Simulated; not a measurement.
Starting cell, FeCo (CsCl type):

```xyz
4
Lattice="5.6007 0.0000 0.0000 0.0000 2.8003 0.0000 0.0000 0.0000 2.8003" Properties=species:S:1:pos:R:3 pbc="T T T"
Fe     0.0000     0.0000     0.0000
Fe     2.8003     0.0000     0.0000
Co     1.4002     1.4002     1.4002
Co     4.2005     1.4002     1.4002
```

In each cell atom 3 (Co, nearest neighbour Fe at 2.425 Å; its periodic images, 2.8 Å or more away, move with it) moves by s·(0.707, 0.707, 0.000) (along Cartesian [110]), the rest being held.

Computed with PBEsol (plane waves to 420 eV, PAW, scalar-relativistic). k mesh 7×13×13 (Γ-centred), Fermi-Dirac smearing 0.05 eV. E stands for the smeared free energy. Compression counts positive. With partly filled bands, energies and forces of such displacements shift with the k mesh and the smearing. F∥ is the force on the atom along that direction. F⊥ is the part of the force across the line. FeCo was relaxed with its symmetry unable to fall. Relaxed FeCo ends ferromagnetic. The magnetic order is the one the run started from; other orders were not tried. ΔE is measured from the undisplaced structure.

| s (Å) | ΔE (meV/cell) | F∥ (eV/Å) | P (GPa) | |F⊥| (eV/Å) |
|---|---|---|---|---|
| -0.490 | 1228 | 5.320 | 10.0 | 0.575 |
| -0.392 | 760 | 4.196 | 6.9 | 0.543 |
| -0.294 | 411 | 2.947 | 3.8 | 0.407 |
| -0.196 | 177 | 1.850 | 1.6 | 0.250 |
| -0.098 | 44 | 0.895 | 0.4 | 0.110 |
| 0.000 | 0 | 0.000 | 0.0 | 0.000 |
| 0.098 | 44 | -0.895 | 0.4 | 0.110 |
| 0.196 | 177 | -1.850 | 1.6 | 0.250 |
| 0.294 | 411 | -2.947 | 3.8 | 0.407 |
| 0.392 | 760 | -4.196 | 6.9 | 0.543 |
| 0.490 | 1228 | -5.320 | 10.0 | 0.575 |

Derived quantities:

* **Energy at s = 0.490 Å**: 1228 meV/cell
* **Force along the line at s = -0.490 Å**: 5.32 eV/Å
* **Symmetry of the curve**: even: the same for both signs
* **Shape of the curve**: a single well with its minimum at or next to zero displacement
* **Force constant k = d²E/ds² at s = 0 (finite differences)**: 9.04 eV/Å²
* **Harmonic estimate at the end of the scan**: ½ks² = 1085 meV/cell against the computed 1228 meV/cell, so the well is stiffer than harmonic there

(For displaced atoms, the force is minus the slope of the energy, and its curvature is a force constant, which sets phonon frequencies.)
